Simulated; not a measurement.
Pa, dhcp: geometry optimisation

Level of theory: DFT, r2SCAN, plane waves (500 eV) with PAW, scalar-relativistic. (PAW data from PBE, frozen cores regenerated.)

k-point mesh 11×11×3, Fermi-Dirac smearing 0.1 eV, no spin polarisation. The volume is held at 102.0 % of the element's usual volume; shape and atoms relax.

Starting structure:

```
CELL_PARAMETERS angstrom
3.30119 0.00000 0.00000
-1.65059 2.85891 0.00000
0.00000 0.00000 10.78167
ATOMIC_POSITIONS crystal
Pa 0.00000 0.00000 0.00000
Pa 0.00000 0.00000 0.50000
Pa 0.33333 0.66667 0.25000
Pa 0.66667 0.33333 0.75000
```

Problem. What cell and pressure does it end with?

Solution. P6_3/mmc (spin ignored) with a = 3.211 Å, c = 11.399 Å (c/a = 3.550), at -2.1 GPa.

Problem. How much energy does the relaxation gain?

Solution. 30.6 meV per atom.

Cost: the r2SCAN relaxation behind this (4 atoms in its input) took 87 s (wall time) on 4 threads (processor not recorded). The program was a development build.
